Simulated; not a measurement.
Computed properties of ZrO$_{2}$

ZrO2:
```
CELL_PARAMETERS angstrom
      5.09862     0.00000     0.00000
      0.00000    10.09025     0.00000
      0.00000     0.00000     5.26996
ATOMIC_POSITIONS crystal
  Zr 0.75293 0.38445 0.96584
  Zr 0.24707 0.61555 0.03416
  Zr 0.74707 0.61555 0.46584
  Zr 0.25293 0.38445 0.53416
  Zr 0.25293 0.11555 0.03416
  Zr 0.74707 0.88445 0.96584
  Zr 0.24707 0.88445 0.53416
  Zr 0.75293 0.11555 0.46584
  O  0.62801 0.28967 0.62564
  O  0.37199 0.71033 0.37436
  O  0.87199 0.71033 0.12564
  O  0.12801 0.28967 0.87436
  O  0.12801 0.21033 0.37436
  O  0.87199 0.78967 0.62564
  O  0.37199 0.78967 0.87436
  O  0.62801 0.21033 0.12564
  O  0.99790 0.47780 0.26122
  O  0.00210 0.52220 0.73878
  O  0.50210 0.52220 0.76122
  O  0.49790 0.47780 0.23878
  O  0.49790 0.02220 0.73878
  O  0.50210 0.97780 0.26122
  O  0.00210 0.97780 0.23878
  O  0.99790 0.02220 0.76122
```

Space group Pbca (No. 61); conventional cell a = 5.0986 Å, b = 10.0903 Å, c = 5.2700 Å, α = 90.00°, β = 90.00°, γ = 90.00°.

Method: the unnamed program at the r²SCAN level (PAW). Structure relaxed to zero pressure with the same functional. Other levels are named where they apply.

### Cell and energy

| Item | Result |
|---|---|
| Volume per atom | 11.30 Å³ |
| Density | 6.04 g/cm³ |
| Formation energy from the elements (no fitted shifts) | -3.70 eV/atom |

### Electronic structure

| Quantity | Value |
|---|---|
| Band gap | 4.28 eV (indirect) |
| Valence-band maximum | on the Γ–Z line, 18 % of the way from Γ (k = 0.000, 0.000, -0.089 in fractions of the reciprocal vectors) |
| Conduction-band minimum | off the standard path, at k = (0.385, 0.000, -0.135) in fractions of the reciprocal vectors |
| Smallest direct gap on the standard path | 4.42 eV |
| Electron effective mass | 0.91, 1.1, 11 mₑ (principal values) |
| Electron effective mass with spin–orbit coupling | 0.92, 1.1, 11 mₑ (principal values) |
| Hole effective mass | 1.1, 3.1, 3.4 mₑ (principal values) |
| Hole effective mass with spin–orbit coupling | 1.2, 3.0, 3.4 mₑ (principal values) |
| HSE06 gap on the r²SCAN cell | 5.39 eV |
| Gap with spin–orbit coupling | 4.28 eV |

### Mechanics

| Item | Result |
|---|---|
| Bulk modulus (Birch–Murnaghan fit) | 217 GPa |
| Pressure derivative B′ | 3.0 |

### Charges

| Property | Value |
|---|---|
| Bader charges | Zr +2.69, O -1.35 to -1.34 e |

The workflow started from a Materials Project entry (that database holds measured and hypothetical structures alike); the Crystallography Open Database copy checked does not list it. It is not the phase usual at ambient conditions (space group No. 14). Symmetry was held in the r²SCAN relaxation; whether a distortion lowers the energy is not shown. No spin polarisation was allowed. The references are the lowest solids computed at this level, not always the standard phases (solids in place of the gases). Spin–orbit coupling is left out wherever it is not named.

Potentials: the earlier of the program's two PAW sets. The files were generated under PBE; for other functionals the program regenerates the frozen cores, and for LDA and PBEsol the local potential too.
